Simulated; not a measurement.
CmSb3 (AuCu3-type structure)

Computed with an electronic-structure code (plane waves, PAW, 420 eV cutoff): PBE+U (U_eff = 4 eV on Cm 5f), scalar-relativistic, collinear spin, 4×4×4 k-mesh, Gaussian smearing of 0.05 eV; PAW files: the program's generated set soft_2.

```
Cm Sb
1.0
     4.80311    0.00000    0.00000
     0.00000    4.80311    0.00000
     0.00000    0.00000    4.80311
Cm Sb
1 3
Direct
  0.00000 0.00000 0.00000
  0.00000 0.50000 0.50000
  0.50000 0.50000 0.00000
  0.50000 0.00000 0.50000
```

The structure was built from a prototype; whether the compound forms in it isn't claimed.

Starting moments: Cm 7.7 μB on each such atom, all parallel.

The open shells were started in several ways at this geometry:
- carried from the relaxation
- from atoms, symmetry kept, no search for lower states
- from atoms, default search
- typed occupation matrices (real harmonics drawn at random), symmetry off
- typed occupation matrices (random orbitals), symmetry off
- from atoms, wider search

Problem. Do they end in different states?

Solution. No. All 6 end within 0.5 meV/atom, with a gap of zero (metallic), spin moments Cm 6.97; Sb -0.06 μB and occupations Cm1 up: 1.00 1.00 1.00 1.00 1.00 1.00 1.00; Cm1 down: 0.01 0.01 0.01 0.02 0.03 0.03 0.03.

For elements this heavy, spin–orbit coupling would shift levels and gaps; it isn't included here. Site moments are of spin, integrated over atomic spheres. The k-mesh is coarse, so small energy differences aren't converged.

Time and hardware: 7 of the runs behind this (inputs of 4 to 8 atoms) needed 7.5 s to 4.3 min of wall time each (median 9.4 s), on 2 threads (processor not recorded). The program was a development build.
